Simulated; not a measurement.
Input:

AlP:
```
CELL_PARAMETERS angstrom
      3.82094     0.00000     0.00000
     -1.91047     3.30903     0.00000
      0.00000     0.00000     8.63262
ATOMIC_POSITIONS crystal
  Al 0.50000 0.00000 0.50000
  Al 0.00000 0.50000 0.16667
  Al 0.50000 0.50000 0.83333
  P  0.50000 0.00000 0.00000
  P  0.00000 0.50000 0.66667
  P  0.50000 0.50000 0.33333
```

This is the PBEsol-relaxed structure. Cartesian axes are those of the cell as given.

Question: All from the unnamed program at the PBEsol level (PAW), unless another level is named. Give the Young's modulus.

Answer: 129 GPa.

Question: Give the piezoelectric stress constants (proper, relaxed ions, C/m²).

Answer: e14 = 0.12, e25 = -0.12.

Question: Predict the elastic constants (relaxed ions, GPa).

Answer: C11 = 157, C12 = 55.6, C13 = 66.2, C33 = 182, C44 = 50.0.

Space group P6_222. The start of the workflow was typed in or built on a structure type; neither database checked (COD, Materials Project) lists it. It is not the phase usual at ambient conditions (space group No. 216). The PBEsol relaxation kept the symmetry of its start; of distortions, only those at the zone centre were tested.

Potentials: the earlier of the program's two PAW sets. The files were generated under PBE; for other functionals the program regenerates the frozen cores, and for LDA and PBEsol the local potential too.
